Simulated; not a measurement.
Zincblende NaI, relaxed with r2SCAN, was run in a plane-wave code under altered settings. All numbers are computed, without spin polarisation but where a row says otherwise.

```xyz
2
Lattice="0.0000 3.5432 3.5432 3.5432 0.0000 3.5432 3.5432 3.5432 0.0000" Properties=species:S:1:pos:R:3 pbc="T T T"
Na    0.0000    0.0000    0.0000
I     1.7716    1.7716    1.7716
```

The base run's other keys:
```yaml
kpoints:
  mp_grid: { grid: [4, 4, 4] }
hamiltonian:
  xc: hse06
scf:
  occupations: { method: fixed }
  n_extra_bands: 4
```

It takes 10 iterations with 1807 plane waves at 420 eV and 8 k points, and leaves a mean stress of +0.19 GPa. The gap over this mesh is 4.812 eV.

Outcomes, with energy and stress as changes against the base:
```tsv
setting	outcome	ΔF (meV/atom)	Δ mean stress (GPa)	gap on the mesh (eV)	iterations
PBE hybrid, exx coeff 0.05, omega 0.1 1/Å	converged	–	+0.1	4.084	9
hamiltonian.xc: r2scan50 (cutoff then 500 eV)	converged	–	-0.3	7.199	15
scf.exx.singularity: none	converged	+1.8	0.0	4.812	10
scf.convergence.dr2_threshold: 0.0001	converged, warned	0.0	0.0	4.812	10
scf.occupations: gaussian 4	not converged	–	–	–	20
```
A dash marks a value that wasn't obtained or can't be compared. Stress is positive in compression.

- PBE hybrid, exx coeff 0.05, omega 0.1 1/Å. That is 5 % exact exchange, screened with ω = 0.1 1/Å, against HSE06's 25 % screened at 0.208 1/Å. The mean stress moves by +0.1 GPa and the gap on the mesh by -0.728 eV (to 4.084). Totals of different functionals aren't comparable. The program warns that on this mesh the truncation of the exchange isn't bounded, so part of the change can be an error of the mesh.
- hamiltonian.xc: r2scan50. The cutoff follows the functional, from 420 to 500 eV. The mean stress moves by -0.3 GPa and the gap on the mesh by +2.387 eV (to 7.199). It's another functional on the same cell, so totals aren't comparable.
- scf.exx.singularity: none. The free energy moves by +1.8 meV an atom, the mean stress by 0.0 GPa and the gap on the mesh by 0.000 eV (to 4.812). 
- scf.convergence.dr2_threshold: 0.0001. It converges in 10 iterations, as the base does. Even so loose a threshold leaves the results unchanged here, which can't be counted on. Warned: force scf threshold loose.
- scf.occupations: gaussian 4. The iterations end on a state that fails one of the program's checks, so there is no result. Error: refused after 3 iterations: little_group_invariance = 1.69e-2 (threshold 2.00e-3); the state that met every other criterion of the hybrid outer loop has lost the crystal's symmetry and is not regaining it fast enough for `scf.exx.max_outer_iter` (outer cycles, not inner-SCF steps) […]

Within 1 meV an atom, 0.1 GPa and 0.005 eV of the base stay: scf.convergence.dr2_threshold: 0.0001.

No spin-orbit coupling is included; it can move band edges with weight on the heavy atoms by tenths of an eV.

The meshes of the hybrids are coarse, so their gaps aren't converged to the digits shown.

Time and hardware: 6 timed runs behind this (inputs of 2 atoms; 1 unconverged or failed) lasted 24 to 46 s of wall time each (median 25 s), on 4 threads (processor not recorded). For example: HSE06 single point, 24 s. Launch command: `dft run input.yaml --threads 4 --pin off --max-ram 3686MiB --backend cpu --events-out ev --progress --plain --runs-dir out`. The program was a development build.
